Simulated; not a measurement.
**Strain response of YGa**

Computed with an electronic-structure code, DFT PBEsol, scalar-relativistic, plane waves, PAW. (420 eV cutoff, 8×4×10 k-mesh, Gaussian smearing of 0.10 eV, no spin polarisation)

The relaxed crystal:

```
CELL_PARAMETERS angstrom
4.27884 0.00000 0.00000
0.00000 10.78901 0.00000
0.00000 0.00000 4.01379
ATOMIC_POSITIONS crystal
Y 0.00000 0.13996 0.25000
Y 0.50000 0.36004 0.75000
Y 0.50000 0.63996 0.25000
Y 0.00000 0.86004 0.75000
Ga 0.00000 0.42448 0.25000
Ga 0.50000 0.07552 0.75000
Ga 0.50000 0.92448 0.25000
Ga 0.00000 0.57552 0.75000
```

Deformation: biaxial strain in the a-b plane, with the length and tilt of c and the atoms relaxed, all within the symmetry that the strain leaves. Energies are extrapolated to zero smearing.

| strain (%) | ΔE (meV/atom) | a (Å) | b (Å) | c (Å) |
| --- | --- | --- | --- | --- |
| -6.0 | 77.5 | 4.022 | 10.142 | 4.208 |
| -4.0 | 32.7 | 4.108 | 10.357 | 4.144 |
| -2.0 | 7.9 | 4.193 | 10.573 | 4.081 |
| +0.0 | 0.0 | 4.279 | 10.789 | 4.014 |
| +2.0 | 6.8 | 4.364 | 11.005 | 3.945 |
| +4.0 | 26.7 | 4.450 | 11.221 | 3.880 |
| +6.0 | 56.1 | 4.536 | 11.436 | 3.802 |

(1) What stiffness (1/V) d²E/dε² at zero strain does a cubic fit over all points give?

(2) How does the free axis c answer a small strain?

Answers

(1) A cubic fit gives (1/V) d²E/dε² = 257 GPa at zero strain (twice the biaxial modulus).

(2) Between the innermost points its strain is -0.85 times the applied one.

Wall time of the runs with 8 atoms in the input, where recorded: PBEsol single point, 63 s; PBEsol cell relaxation (6 runs), 4.7 to 6.6 min each. They ran on one thread of Arm Neoverse V1. Launch command: `dft run input.yaml --threads 1 --pin off --max-ram 2560MiB --backend cpu --events-out ev --progress --plain --runs-dir out`. This isn't a like-for-like benchmark. The hosts were shared, so the times are rough. The program was a development build.
